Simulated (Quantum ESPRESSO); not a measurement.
```cif
data_B2P2
_chemical_formula_sum 'B2 P2'
_space_group_name_H-M_alt 'P 1'
_space_group_IT_number 1
_cell_length_a 3.18832
_cell_length_b 3.18832
_cell_length_c 5.29007
_cell_angle_alpha 90.000
_cell_angle_beta 90.000
_cell_angle_gamma 120.000
loop_
_space_group_symop_operation_xyz
  'x, y, z'
loop_
_atom_site_label
_atom_site_type_symbol
_atom_site_fract_x
_atom_site_fract_y
_atom_site_fract_z
_atom_site_occupancy
B1 B 0.66667 0.33333 0.50041 1
B2 B 0.33333 0.66667 0.00041 1
P1 P 0.66667 0.33333 0.87459 1
P2 P 0.33333 0.66667 0.37459 1
```

The geometry is that of Materials Project entry mp-1008559, symmetrised and not relaxed again.

Task: What does PBE (Quantum ESPRESSO, PseudoDojo norm-conserving, 76 Ry, no spin-orbit coupling) give for the electronic structure near the Fermi level?

Result: The PBE gap is indirect, 1.04 eV, from Γ to K; the smallest direct gap is 2.75 eV. 

This is not the ordinary phase of the substance; no match was found in the copy of COD used, and its stability was not checked.
